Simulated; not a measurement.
AcP, relaxed from a CuPt-type start to space group Fm-3m (read at 0.02 Å)

Level of theory: DFT, LDA, scalar-relativistic, no spin polarisation; plane waves to 600 eV with PAW datasets, 8×8×8 k-mesh, Gaussian smearing of 0.05 eV. The datasets are the program's generated set soft_2.

```xyz
2
Lattice="2.1874 1.2629 3.5678 -2.1874 1.2629 3.5678 0.0000 -2.5258 3.5678" Properties=species:S:1:pos:R:3 pbc="T T T"
Ac    0.0000    0.0000    5.3518
P     0.0000    0.0000    0.0000
```

The start was a prototype's sites filled with these elements, not a measured cell.

The cell has space group Fm-3m (read at 0.01 Å). In it the stress is 0.01, 0.01, 0.08, 0.00, 0.00, 0.00 GPa and the largest force component 0.000 eV/Å. Each change below starts from this cell, without further relaxation. Stress is in GPa, positive in compression, in the order xx, yy, zz, yz, xz, xy; energies are counted from the cell above and are free energies with the smearing's entropy, which match forces and stress in a metal.

What happens when atom 1 (Ac) is moved by 0.12 Å along x?

The energy changes by 13.0 meV per cell, and the force on it along the shift is -0.268 eV/Å (−F/u = 2.23 eV/Å²). Stress: 0.24, -0.07, 0.30, -0.42, 0.00, 0.00. The gap on the mesh goes from zero (metallic) to 0.22 eV.
| atom | Fx (eV/Å) | Fy | Fz |
| --- | --- | --- | --- |
| Ac1 | -0.268 | 0.000 | 0.000 |
| P2 | 0.268 | 0.000 | 0.000 |
In a harmonic crystal the energy would rise by −½F·u = ½ × 2.23 × 0.12² eV = 16.1 meV, close to the run's value; the rest is anharmonic or numerical.

What stress follows from an engineering strain of 2 % in yz, atoms carried along?

0.45, -0.37, 0.12, -1.16, 0.00, 0.00 GPa; the energy changes by 4.3 meV per cell.
The change of the stress over the strain gives a clamped-atom stiffness of about 58 GPa for this component.
In a harmonic crystal the energy would rise by V(½Cε² − σ₀ε), with σ₀ the stress of the unstrained cell, = 4.3 meV, which matches.

Scalar-relativistic only: spin–orbit splittings of the heavy atoms' levels are missing.

Timing: 3 timed runs behind this (LDA single point; inputs of 2 atoms) took 9.3 to 14 s of wall time each, on 4 threads (processor not recorded). The program was a development build.
